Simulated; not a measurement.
A geometry of FeNi away from equilibrium: step 2 of the relaxation of a relaxed FeNi cell with one Fe and one Ni atom exchanged in a cell of 4 atoms. These are PBEsol (plane waves to 420 eV, PAW, scalar-relativistic) values and carry that method's errors. Γ-centred k-mesh 7×13×9 on the run's cell (coarser than for final values), Fermi–Dirac smearing 0.05 eV.

```yaml
crystal:
  lattice:
    - [4.96680, 0.00000, 0.00000]
    - [0.00000, 2.47100, 0.00000]
    - [0.00000, 0.00000, 3.51210]
  atoms:
    - { symbol: Fe, position: [0.00350, 0.00000, 0.00000] }
    - { symbol: Ni, position: [0.50060, 0.00000, 0.00000] }
    - { symbol: Ni, position: [0.24940, 0.50000, 0.50000] }
    - { symbol: Fe, position: [0.74650, 0.50000, 0.50000] }
```
Spin-polarised start, with parallel moments on Fe.

Give the Cartesian forces on all atoms (eV/Å).


| atom | Fx | Fy | Fz |
|---|---|---|---|
| Fe1 | 0.42 | 0.00 | 0.00 |
| Ni2 | 0.03 | 0.00 | 0.00 |
| Ni3 | -0.03 | 0.00 | 0.00 |
| Fe4 | -0.42 | 0.00 | 0.00 |

What is the pressure?

+0.4 GPa, compression positive.

How much energy per atom can still be gained by relaxing?

0.01 eV/atom; the path ends in Pmmn (No. 59).

Spin state reached: ferromagnetic (net 1.57 μB/atom), from parallel starting moments; other spin orders were not run from this start.

The run could not lose the symmetry of its start.

The runs began from a structure in Materials Project; this end point is another cell, not compared with measured phases.
